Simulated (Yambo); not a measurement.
```
CELL_PARAMETERS angstrom
      3.15430     0.00000     0.00000
     -1.57715     2.73170     0.00000
      0.00000     0.00000    16.10000
ATOMIC_POSITIONS crystal
  S  0.66667 0.33333 0.90263
  S  0.66667 0.33333 0.09737
  Mo 0.00000 0.00000 0.00000
```

Response from Yambo on PBE (pw.x of Quantum ESPRESSO, ONCV potentials, scalar-relativistic) bands: 24×24×1 mesh, 38 bands, 2 Ry local-field block, 0.2 eV broadening.

Q: Give the static in-plane polarisability without and with local fields.

A: 
```tsv
field along	α(0), independent particles (Å)	α(0), RPA with local fields (Å)	screening length 2πα (Å)
x	7.20	6.90	43.4
```
Electronic (clamped-ion) response only. PBE gaps are usually too small, which raises these values. Convergence of the RPA response with its 24×24×1 mesh was not tested.

Spin-orbit coupling is not included.

Geometry relaxed with PBE+D3(BJ).
